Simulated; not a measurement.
Geometry optimisation: input, command and trajectory.

```yaml
crystal:
  lattice:
    - [0.0, 3.0832975611, 3.0832975611]
    - [3.0832975611, 0.0, 3.0832975611]
    - [3.0832975611, 3.0832975611, 0.0]
  atoms:
    - { symbol: Ru, position: [0.5, 0.5, 0.5] }
    - { symbol: Ru, position: [0.25, 0.25, 0.25] }
    - { symbol: Ru, position: [0.75, 0.75, 0.75] }
    - { symbol: Os, position: [0.0, 0.0, 0.0] }
basis:
  ecutwfc: 420
kpoints:
  mp_grid: { grid: [6, 6, 6] }
hamiltonian:
  xc: pbe
scf:
  occupations: { method: gaussian, width: 0.1 }
  lower_state_search: "off"
output:
  forces: true
  stress: true
  eigenvalues: true
relax:
  adjacent_minimum: "off"
  f_tol: 0.04
  max_steps: 70
  cell: { stress_tol: 0.4 }
```

```bash
dft run input.yaml --threads 1 --pin off --max-ram 2560MiB --backend cpu --events-out ev --progress --plain --runs-dir out
```

All numbers below come from DFT PBE, scalar-relativistic, plane waves, PAW.

Of 5 frames 5 are shown, positions in Å and forces in eV/Å; the SCF threshold varies from step to step. Steps run on the plane waves of an earlier cell, with a Pulay correction in the pressure. The basis is chosen afresh for the last frame, the zero of the energies, and at times for earlier ones too; energy and pressure step there, also at an unchanged geometry. The mark taken_back stands on steps that the optimiser undid.

```xyz
4
Lattice="0.0000 3.0833 3.0833 3.0833 0.0000 3.0833 3.0833 3.0833 0.0000" Properties=species:S:1:pos:R:3:forces:R:3 pbc="T T T" step=1 free_energy_over_end_meV_per_atom=6.32 pressure_GPa=-6.24
Ru    3.0833    3.0833    3.0833    0.0000    0.0000    0.0000
Ru    1.5416    1.5416    1.5416    0.0000    0.0000    0.0000
Ru    4.6249    4.6249    4.6249    0.0000    0.0000    0.0000
Os    0.0000    0.0000    0.0000    0.0000    0.0000    0.0000
4
Lattice="0.0000 3.0250 3.0250 3.0250 0.0000 3.0250 3.0250 3.0250 0.0000" Properties=species:S:1:pos:R:3:forces:R:3 pbc="T T T" step=2 free_energy_over_end_meV_per_atom=16.88 pressure_GPa=11.52 taken_back
Ru    3.0250    3.0250    3.0250    0.0000    0.0000    0.0000
Ru    1.5125    1.5125    1.5125    0.0000    0.0000    0.0000
Ru    4.5375    4.5375    4.5375    0.0000    0.0000    0.0000
Os    0.0000    0.0000    0.0000    0.0000    0.0000    0.0000
4
Lattice="0.0000 3.0623 3.0623 3.0623 0.0000 3.0623 3.0623 3.0623 0.0000" Properties=species:S:1:pos:R:3:forces:R:3 pbc="T T T" step=3 free_energy_over_end_meV_per_atom=-0.12 pressure_GPa=-0.44
Ru    3.0623    3.0623    3.0623    0.0000    0.0000    0.0000
Ru    1.5312    1.5312    1.5312    0.0000    0.0000    0.0000
Ru    4.5935    4.5935    4.5935    0.0000    0.0000    0.0000
Os    0.0000    0.0000    0.0000    0.0000    0.0000    0.0000
4
Lattice="0.0000 3.0607 3.0607 3.0607 0.0000 3.0607 3.0607 3.0607 0.0000" Properties=species:S:1:pos:R:3:forces:R:3 pbc="T T T" step=4 free_energy_over_end_meV_per_atom=-0.16 pressure_GPa=0.02
Ru    3.0607    3.0607    3.0607    0.0000    0.0000    0.0000
Ru    1.5304    1.5304    1.5304    0.0000    0.0000    0.0000
Ru    4.5911    4.5911    4.5911    0.0000    0.0000    0.0000
Os    0.0000    0.0000    0.0000    0.0000    0.0000    0.0000
4
Lattice="0.0000 3.0607 3.0607 3.0607 0.0000 3.0607 3.0607 3.0607 0.0000" Properties=species:S:1:pos:R:3:forces:R:3 pbc="T T T" step=5 free_energy_over_end_meV_per_atom=0.00 pressure_GPa=0.04
Ru    3.0607    3.0607    3.0607    0.0000    0.0000    0.0000
Ru    1.5304    1.5304    1.5304    0.0000    0.0000    0.0000
Ru    4.5911    4.5911    4.5911    0.0000    0.0000    0.0000
Os    0.0000    0.0000    0.0000    0.0000    0.0000    0.0000
```

The start puts this composition into another compound's structure type, which needn't suit it. At the end the space group is Fm-3m (tolerance 0.05 Å).

It took 9.7 s on 1 thread of Arm Neoverse V1 (shared host), peak memory 0.34 GiB.

The k mesh is coarse. Spin–orbit coupling is left out, which can shift energies with elements as heavy as these.